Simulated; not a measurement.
**Kick test of a cell of TiSb**


The calculation used DFT PBE, scalar-relativistic, plane waves, PAW. Cutoff 420 eV; k points 12×12×8 on the computed 4-atom cell (Γ-centred); Gaussian smearing, width 0.10 eV; no spin polarisation.

The cell below (4 atoms, space group P6_3/mmc (No. 194)) is relaxed within its symmetry.

```
CELL_PARAMETERS angstrom
4.05506 0.00000 0.00000
-2.02753 3.51178 0.00000
0.00000 0.00000 6.23603
ATOMIC_POSITIONS crystal
Ti 0.00000 0.00000 0.00000
Ti 0.00000 0.00000 0.50000
Sb 0.33333 0.66667 0.25000
Sb 0.66667 0.33333 0.75000
```

For the test a repeat of it with 8 atoms (edges 4.06, 4.06, 12.47 Å) was strained at random (σ = 1.5 % a component), the atoms were moved at random (σ = 0.05 Å), and all was relaxed again on a coarse 6×6×2 mesh (in the run’s order of axes) with 0.20 eV smearing, with no symmetry imposed.

Spin–orbit coupling, which can matter for Sb, is left out.

Question: Does it come back?

Answer: It returns, within 1 meV/atom of the unmoved cell on that mesh and with the same symmetry when read at 0.1 Å. So it is stable against the distortions that fit this cell and that this random move excites. Modes that don't fit the cell aren't tested.

Wall-clock times, where recorded: PBE single point (8 atoms), 7 s; PBE cell relaxation (2 runs, 4 to 8 atoms), 70 s to 3.3 min each. They ran on one thread of Intel Xeon at 2.7 GHz. The times give a sense of scale, and aren't a controlled comparison. The hosts were shared, and the program was a development build.
